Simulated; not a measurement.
This cell of PbS (rock salt) is off equilibrium:

```yaml
crystal:
  lattice:
    - [0.00000, 5.84567, 5.84567]
    - [2.92284, 0.00000, 2.92284]
    - [2.92284, 2.92284, 0.00000]
  atoms:
    - { symbol: Pb, position: [0.00000, 0.00000, 0.00000] }
    - { symbol: Pb, position: [0.50000, 0.00000, 0.00000] }
    - { symbol: S, position: [0.23222, 0.51185, 0.51185] }
    - { symbol: S, position: [0.76778, 0.48815, 0.48815] }
```

All values below come from LDA (plane waves to 420 eV, PAW, scalar-relativistic). k mesh 7×14×14 (Γ-centred), Fermi-Dirac smearing 0.05 eV. Stress and pressure are positive under compression. PbS was relaxed with its symmetry unable to fall. Spin-orbit coupling is left out, though Pb is heavy. The relaxation of PbS began in Pnma and ended in this group.

Problem. What forces act on the atoms (eV/Å, Cartesian)?

Solution. 
```
atom      Fx      Fy      Fz
----  ------  ------  ------
Pb1    0.000   0.000   0.000
Pb2    0.000   0.000   0.000
S3    -0.460   0.460   0.460
S4     0.460  -0.460  -0.460
```

(For displaced atoms, the force is minus the slope of the energy, and its curvature is a force constant, which sets phonon frequencies.)
